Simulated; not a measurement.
LiNbO₃:
Space group R3c, hexagonal axes (No. 161); a = b = 5.1342 Å, c = 13.8266 Å, α = β = 90.00°, γ = 120.00°

| atom | site | symmetry | x | y | z |
|---|---|---|---|---|---|
| Li | 6a | 3. | 0.0000 | 0.0000 | 0.2067 |
| Nb | 6a | 3. | 0.0000 | 0.0000 | 0.4891 |
| O | 18b | 1 | 0.0107 | 0.3799 | 0.2583 |
(The calculation used a cell of 10 atoms; values per cell refer to that cell.)

Relaxed at zero pressure with DFT-PBEsol with PAW potentials.

### Question
The volume is lowered by 6 % and shape and atoms relax at that volume. What pressure results, and how do the axes share the change?

### Answer
8.1 GPa; a -2.2 %, b -2.2 %, c -1.7 %; the energy rises by 15 meV/atom.

### Question
The gap sampled on the k-mesh is 3.52 eV before. And after?

### Answer
3.61 eV.

### Question
Give the new structure.

### Answer

Space group R3c, hexagonal axes (No. 161); a = 5.021 Å, b = 5.021 Å, c = 13.591 Å, α = 90.00°, β = 90.00°, γ = 120.00°

| atom | site | symmetry | x | y | z |
|---|---|---|---|---|---|
| Li | 6a | 3. | 0.0000 | 0.0000 | 0.2950 |
| Nb | 6a | 3. | 0.0000 | 0.0000 | 0.0106 |
| O | 18b | 1 | 0.0369 | 0.3478 | 0.0746 |

This table has the polar axis reversed and the origin shifted against the first one, so the coordinates can't be compared one by one; the atoms move only slightly. The phase is kept; no other phase was compared at this pressure.

The PBEsol relaxation kept the symmetry of its start. No spin polarisation was allowed. Spin–orbit coupling is left out wherever it is not named.

Potentials: the earlier of the program's two PAW sets. The files were generated under PBE; for other functionals the program regenerates the frozen cores, and for LDA and PBEsol the local potential too.
